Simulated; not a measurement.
BaGaSnH (space group P3m1)

```
BaGaSnH
1.0
    4.54414     0.00000     0.00000
   -2.27207     3.93534     0.00000
    0.00000     0.00000     5.32118
Ba Ga Sn H
1 1 1 1
Cartesian
  0.00000   2.62356   5.30207
  0.00000   0.00000   2.20826
  2.27207   1.31178   2.87033
  0.00000   0.00000   0.49425
```

The slice is a (1 -1 0 0) plane (indices of the conventional cell) through the point (0.667, 0.333, 0.539) (fractional), spanned by u = [110] and v = [001] in vectors of this cell: u (4.54 Å) and v (5.32 Å, at 90° to u). It covers one period; positions are fractions (u, v).

These are r2SCAN+rVV10 (plane waves to 500 eV, PAW, scalar-relativistic) values and carry that method's errors. k mesh 8×8×6. Inside the PAW spheres the values are not all-electron values, and peaks at nuclei hang on which shells count as valence. BaGaSnH was relaxed with its symmetry unable to fall.

Three fields on this plane, each scaled to ten steps between its own extremes (0 low, 9 high; the total valence density on a logarithmic scale, the potential cut 8 eV below its top; x marks points blanked near nuclei; v = 0 in the bottom row):

Map A
```
|xxxxx865444333333444568xxxx|
|xxxx97654443333334445679xxx|
|xxx9875544433333344455789xx|
|xx987654444333333444456789x|
|887665444333333333344456678|
|666554443333333333334445566|
|555444333333333333333344455|
|444433332222222222223333444|
|333332222222222222222223333|
|222222222222222222222222222|
|221111111122222222111111112|
|111111111122233222111111111|
|000000011223333332211000000|
|000000011223344332211000000|
|000000011233444433211000000|
|000000012234444443221000000|
|000000012234444443221000000|
|000000012234444443221000000|
|111111112233444433221111111|
|111111111233344333211111111|
|222221111222333322211112222|
|333322221122222222112222333|
|443333222111111111122233334|
|444443322111111111122334444|
|555544332211111111223344555|
|766654432211100111223445666|
|887765443221111112234456778|
|xx987654332211112233456789x|
|xxx9875443222112223445789xx|
|xxxx97654332222223345679xxx|
|xxxxx865443322223344568xxxx|
|xxxxx865443333333344568xxxx|
```

Map B
```
|xxxxx334566554455665433xxxx|
|xxxx23346665544556664332xxx|
|xxx2233566655445566653322xx|
|xx223346666544445666643322x|
|333334566655444455666543333|
|333345666654433445666654333|
|334456665543322334556665443|
|555666654332211223345666655|
|666665543211111111234556666|
|666654321100000000112345666|
|555543110000000000001134555|
|444321000000000000000012344|
|222110000000000000000001122|
|111000000001111110000000011|
|000000000011222211000000000|
|000000000012333321000000000|
|111000000123344332100000011|
|332100000123444432100000123|
|654310000123444432100001345|
|887531000012333321000013578|
|999863100001222210000136899|
|999975310000111100001357999|
|999987521000000000012578999|
|888888642000000000024688888|
|666777763100000000136777766|
|444556765310000001356765544|
|333445665421000012456654433|
|xx233445553211112355544332x|
|xxx2334555432222345554332xx|
|xxxx23345554333345554332xxx|
|xxxxx334555443344555433xxxx|
|xxxxx334565544445565433xxxx|
```

Map C
```
|xxxxx000467777777764000xxxx|
|xxxx00015677766777651000xxx|
|xxx0000356766666676530000xx|
|xx000014677666666776410000x|
|000000367776655667776300000|
|000014577776666667777541000|
|001346778776666667787764310|
|445677888776666667788877654|
|777888888776666667788888877|
|888888888776655667788888888|
|999999887766555566778899999|
|999998877655444455677889999|
|999998876554333345567889999|
|999988766543222234566788999|
|999988765432111123456788999|
|999987765421000012456778999|
|999987765321000012356778999|
|999987765321000012356778999|
|999988765421000012456788999|
|999998765432111123456789999|
|999998876543222234567889999|
|999998876654433445667889999|
|888888877665555556677888888|
|566677887776666667778877666|
|012456777777777777777765421|
|000014677887777778877641000|
|000000467888888888876400000|
|xx000014678888888876410000x|
|xxx0000367888888887630000xx|
|xxxx00015788888888751000xxx|
|xxxxx000467888888764000xxxx|
|xxxxx000467777777764000xxxx|
```

**Question.** Assign the maps to these fields: electron localisation function (ELF); valence electron density; electrostatic potential energy of an electron, from the cell's mean.

**Answer.** A is the valence electron density; B is the electron localisation function (ELF); C is the electrostatic potential energy of an electron, from the cell's mean.
